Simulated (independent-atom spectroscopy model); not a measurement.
Model calculation of the refractive index n = 1 − δ + i β from Henke atomic scattering factors, independent atoms; the tables cover 30 eV to 30 keV.

The intended calculation: Ho₂Ga₈Fe, density 7.853 g/cm³, photon energy 929.7 eV.

Problem. This was typed. What does the program do?

```yaml
formula: Ho2Ga8Fe
density: 7.853   # g/cm3
photon_energy: 45000   # eV
```

Solution. It refuses the input: photon energy outside the tables. The typed 45000 eV is above 30 keV. The sound input gives δ = 1.005e-03 and β = 2.439e-04.
